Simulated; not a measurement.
# AcP (WC-type structure)

The computed numbers are results of r²SCAN, scalar-relativistic (no spin polarisation) in a plane-wave PAW code at 600 eV, Γ-centred 10×10×10 mesh, 0.05 eV Gaussian smearing; PAW files: the program's generated set soft_2.

```
Ac P
1.0
     4.28382    0.00000    0.00000
    -2.14191    3.70990    0.00000
     0.00000    0.00000    3.92334
Ac P
1 1
Direct
  0.00000 0.00000 0.00000
  0.66667 0.33333 0.50000
```

The structure was built from a prototype; whether the compound forms in it isn't claimed.

Cell and atoms are those of this level's equilibrium.

Path: Γ–M–K–Γ–A–L–H–A | L–M | H–K, with Γ = (0.000, 0.000, 0.000), M = (0.500, 0.000, 0.000), K = (0.333, 0.333, 0.000), A = (0.000, 0.000, 0.500), L = (0.500, 0.000, 0.500), H = (0.333, 0.333, 0.500) in reciprocal vectors of the calculation's cell.

Is it a metal or an insulator, and if it has a gap, where are the band edges on this path?

An insulator with a gap of 0.05 eV on the path, the valence band topping between K and Γ and the conduction band bottoming between Γ and M; the smallest direct gap is 0.05 eV.

Levels between -4 and 4 eV from the Fermi level at the path's named points:
```tsv
point	below E_F (eV)	above E_F (eV)
Γ	-1.36 -1.36 -0.05	0.05 1.84
M	-3.21 -1.13 -0.60	0.20 4.00
K	-2.93 -1.60 -1.18	1.84 2.55 3.04 3.10
A	-3.95 -1.12 -1.12	2.11 2.11 3.12 3.15 3.15
L	-2.63 -2.00 -1.89	2.07 4.00
H	-3.28 -2.15 -0.31	2.24 3.50
```

Formal charges Ac³⁺, P³⁻ balance and leave closed shells on every ion, so a gap is expected, but the run's is only 0.05 eV, under the smearing width; semilocal functionals make gaps too small.

Scalar-relativistic only: spin–orbit splittings of the heavy atoms' levels are missing.

Time and hardware: the r2SCAN single point behind this (2 atoms in its input) took 1.9 min (wall time) on 2 threads of Arm Neoverse N1, with a peak memory of 0.82 GiB. The command was `dft run input.yaml --threads 2 --pin off --max-ram 3072MiB --backend cpu --events-out ev --progress --plain --runs-dir out`. The host was shared, and the program was a development build.
